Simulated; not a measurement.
Given:

YAs:
```cif
data_As4Y4
_chemical_formula_sum 'Y4 As4'
_space_group_name_H-M_alt 'Fm-3m'
_space_group_IT_number 225
_space_group_name_Hall '-F 4 2 3'
_cell_length_a 5.82529
_cell_length_b 5.82529
_cell_length_c 5.82529
_cell_angle_alpha 90.000
_cell_angle_beta 90.000
_cell_angle_gamma 90.000
loop_
_atom_site_label
_atom_site_type_symbol
_atom_site_symmetry_multiplicity
_atom_site_Wyckoff_symbol
_atom_site_fract_x
_atom_site_fract_y
_atom_site_fract_z
_atom_site_occupancy
Y1 Y 4 b 0.50000 0.50000 0.50000 1
As1 As 4 a 0.00000 0.00000 0.00000 1
```
(The calculation used a cell of 2 atoms; values per cell refer to that cell.)

This is the PBE-relaxed structure.

Question: All from PBE in a plane-wave PAW code, unless another level is named. Estimate the electronic character.

Answer: metallic (no gap).

Question: And the density of states at the Fermi level?

Answer: 0.10 states/eV per atom (mean over ±0.08 eV).

Question: What about the formation energy from the elements (no fitted shifts)?

Answer: -1.57 eV/atom.

The workflow started from an entry of the Crystallography Open Database (COD). Whether it is the stable phase at ambient conditions was not checked. The PBE relaxation kept the symmetry of its start; whether a distortion lowers the energy is not shown. No spin polarisation was allowed. The references are the lowest solids computed at this level, not always the standard phases. Scalar-relativistic: spin–orbit coupling is off unless named, which matters more the heavier the elements.

Potentials: the later of the program's two PAW sets.
